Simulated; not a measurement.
CsICl2:
```
CELL_PARAMETERS angstrom
      3.17515     1.83317     4.15392
     -3.17515     1.83317     4.15392
      0.00000    -3.66635     4.15392
ATOMIC_POSITIONS crystal
  Cs 0.00000 0.00000 0.00000
  I  0.50000 0.50000 0.50000
  Cl 0.70544 0.70544 0.70544
  Cl 0.29456 0.29456 0.29456
```

Plane-wave PAW r²SCAN gives a gap of 2.54 eV without spin–orbit coupling, maximum at F, minimum on the Γ–T line, 43 % of the way from Γ.

Question: What happens when spin–orbit coupling is switched on?

Answer: The gap shrinks by 0.10 eV, to 2.44 eV; maximum at T, minimum on the Γ–T line, 43 % of the way from Γ.

Question: Give the electron effective mass with spin–orbit coupling.

Answer: 0.48, 2.8, 2.8 mₑ (principal values).

Question: Give the hole effective mass with spin–orbit coupling.

Answer: 0.89, 4.8, 4.8 mₑ (principal values).

Space group R-3m. The workflow started from a Materials Project entry (that database holds measured and hypothetical structures alike); the Crystallography Open Database files this formula in space group No. 166, but the cells were not matched. Its standing as an ambient phase is unchecked. Symmetry was held in the r²SCAN relaxation; whether a distortion lowers the energy is not shown.

Potentials: the later of the program's two PAW sets.
